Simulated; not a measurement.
Question: Bulk modulus by a P(V) fit from PBE minus that from HSE06 (% of the latter), each on its own relaxed cell (plane waves, PAW; no spin–orbit coupling, no Hubbard U), over 14 phases of the class «transition-metal oxides»: what sign and size do you expect?

Answer: Mean -10 %, median -10 %, mean absolute 10 %; eight in ten lie between -13 and -5 %, and 0 % are above zero.

Some cases that may be named, with their rank among the 14 from the lowest: BaTiO3, P4mm (Ba on 1a, Ti on 1b, O on 1b, O on 2c) -16 % (rank 1); BaTiO3, cubic perovskite -12 % (rank 3); LiNbO3, R3c (Li on 6a, Nb on 6a, O on 18b) -11 % (rank 7); BaZrO3, cubic perovskite -9 % (rank 8); BaHfO3, cubic perovskite -9 % (rank 11); Ag2O, Pn-3m (Ag on 4c, O on 2a) -3 % (rank 13).

The phases are those computed here (of each formula those with measured values and the lowest at some level), not a balanced benchmark, and neither functional is the truth. Pairs that end in unlike spin orders or unlike minima (c/a over 6 % apart, 30 % for weakly bound crystals), magnets with 4f shells, solids of gases and phases set aside for tests are left out.

Not the usual ambient phase: BaTiO3, cubic perovskite. Unstable at this level: BaTiO3, P4mm (Ba on 1a, Ti on 1b, O on 1b, O on 2c) with PBE; BaTiO3, cubic perovskite with PBE; BaZrO3, cubic perovskite with PBE. All cells were relaxed under the symmetry of their starts (and spin orders); stability against distortions was not tested throughout. Named crystals with no word on spin ran without spin polarisation. Scalar-relativistic: spin–orbit coupling is off unless named, which matters more the heavier the elements.

Potentials: the later of the program's two PAW sets.

The program is a plane-wave DFT code.
